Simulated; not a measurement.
The relaxed structure here is a generated cell of ZrC: the first start was made by placing the elements on the sites of a structure type, and the end was not matched to a known phase here, so it may be hypothetical. Known forms of ZrC include space group No. 225.

A relaxed structure of ZrC. All values below come from PBE (plane waves to 420 eV, PAW, scalar-relativistic).

```cif
data_C2Zr2
_chemical_formula_sum 'Zr2 C2'
_space_group_name_H-M_alt 'P 1'
_space_group_IT_number 1
_cell_length_a 6.14554
_cell_length_b 6.14554
_cell_length_c 6.14554
_cell_angle_alpha 149.504
_cell_angle_beta 149.504
_cell_angle_gamma 43.669
loop_
_space_group_symop_operation_xyz
  'x, y, z'
loop_
_atom_site_label
_atom_site_type_symbol
_atom_site_fract_x
_atom_site_fract_y
_atom_site_fract_z
_atom_site_occupancy
Zr1 Zr 0.75000 0.25000 0.50000 1
Zr2 Zr 0.00000 0.00000 0.00000 1
C1 C 0.50000 0.50000 0.00000 1
C2 C 0.25000 0.75000 0.50000 1
```

**Question.** Find the space group and the Wyckoff positions (tolerance 0.01 Å).

**Answer.** Space group I4₁/amd, origin choice 1 (No. 141); a = b = 3.232 Å, c = 11.409 Å, α = β = γ = 90.00°

| atom | site | symmetry | x | y | z |
|---|---|---|---|---|---|
| Zr | 4a | -4m2 | 0.0000 | 0.0000 | 0.0000 |
| C | 4b | -4m2 | 0.0000 | 0.0000 | 0.5000 |

This is the AFLOW prototype AB_tI8_141_a_b ("40", as in NbP).

**Question.** Give the shortest distances between elements (the closest pairs, up to four, under 3.6 Å).

**Answer.** C–Zr 2.29 Å; Zr–Zr 3.23 Å; C–C 3.23 Å.

| Property | Value |
|---|---|
| Volume per atom | 14.90 Å³ |
| Band gap | no gap (metallic) |
| Density of states at the Fermi level | about 0.34 states/eV/atom (0.05 eV Fermi–Dirac broadening, 20×20×20 k-mesh) |

No spin polarisation in the result.

The run could not lower the symmetry of its start; a shaken copy of this end point relaxes with PBE to Fm-3m (No. 225), 0.98 eV/atom lower.
